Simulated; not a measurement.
AuPt₂:
```xyz
3
Lattice="4.5334 0.0000 0.0000 -2.2667 3.9260 0.0000 0.0000 0.0000 26.0000" Properties=species:S:1:pos:R:3 pbc="T T F"
Au     0.0000     0.0000    13.0000
Pt     0.0000     2.6173    13.0000
Pt     2.2667     1.3087    13.0000
```
The layer is periodic in x and y and isolated along z.

Relaxed with r²SCAN+D4. Special points in fractions of this cell's reciprocal vectors: Γ (0.000, 0.000, 0.000); M (0.500, 0.000, 0.000); K (0.333, 0.333, 0.000).

Q: List the band energies nearest the Fermi level at these points for r²SCAN+D4 in a plane-wave PAW code.

A: In eV from the Fermi level; about four levels below and three above (degenerate sets whole), none deeper than 8.9 eV; … stands for higher levels left out; points with the same levels are listed once.

| k | below | above |
|---|---|---|
| Γ | -2.50 -2.50 -1.20 -0.29 | 0.09 0.09 1.89 |
| M | -0.72 -0.71 -0.53 -0.24 | 0.37 1.21 3.00 |
| K | -0.75 -0.75 -0.44 -0.44 -0.06 | 0.33 … |

Space group P6/mmm. The layer was typed in or built on a layer type; whether it exists free-standing was not checked. It is flat by the symmetry kept. The cell was relaxed with r²SCAN+D4 under the symmetry of its start; its stability against distortions is not shown here. The run is not spin-polarised. The pairwise dispersion correction was not fitted to metals. Scalar-relativistic: spin–orbit coupling is off unless named, which matters more the heavier the elements.

Potentials: the later of the program's two PAW sets.
